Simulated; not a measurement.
# PtSe2: which input changes reach the field gradients?

Cell: a Materials Project structure (computed, not necessarily an observed phase).

```xyz
3
Lattice="3.7173 0.0000 0.0000 -1.8587 3.2193 0.0000 0.0000 0.0000 5.8201" Properties=species:S:1:pos:R:3 pbc="T T T"
Pt    0.0000    0.0000    0.0000
Se    1.8587    1.0731    4.5083
Se    0.0000    2.1462    1.3118
```

Atoms are numbered from 1 in the order listed; like atoms form one site, named after its first atom.

Reference run. The numbers come from a DFT calculation (PBE, plane waves and PAW, scalar-relativistic, 420 eV cutoff, Γ-centred 9×9×5 k-points, Fermi–Dirac smearing 0.02 eV).

It gives V_zz (10²¹ V/m²) Pt 8.37 (η 0.00), Se -8.07 (η 0.00). Each of these runs changes the input as listed (caps on SCF iterations aside):

A. kpoints.mp_grid.shift: not typed → [0.5, 0.5, 0.5]
B. scf.occupations: {method: fermi_dirac, width: 0.02} → {method: gaussian, width: 1.0}

Question: How does each run end, and how far do the gradients move?

Answer: 

| run | Pt V_zz (η) | Se V_zz (η) | largest change of a gradient tensor, all atoms | note |
| --- | --- | --- | --- | --- |
| A | 8.39 (0.00) | -8.09 (0.00) | 0.03 | converged; the mesh lowers the symmetry |
| B | 7.39 (0.00) | -6.66 (0.00) | 1.41 | converged |

Run B moves them most, on Se (V_zz from -8.07 to -6.66). Run B holds a smearing of electronvolts, so its numbers aren't properties of the crystal.

On the reference run: Spin–orbit coupling is left out, which by the program's warning shifts gradients at and beside heavy atoms such as Pt by some per cent, and by up to a factor of two.

Timing: 3 timed runs behind this (inputs of 3 atoms) needed 5.9 to 10 s of wall time each, on one thread of Intel Xeon Platinum 8488C (Sapphire Rapids). Launch command: `dft run input.yaml --threads 1 --pin off --max-ram 3072MiB --backend cpu --events-out ev --progress --plain --runs-dir out`. The hosts were shared with other jobs. The program was a development build.
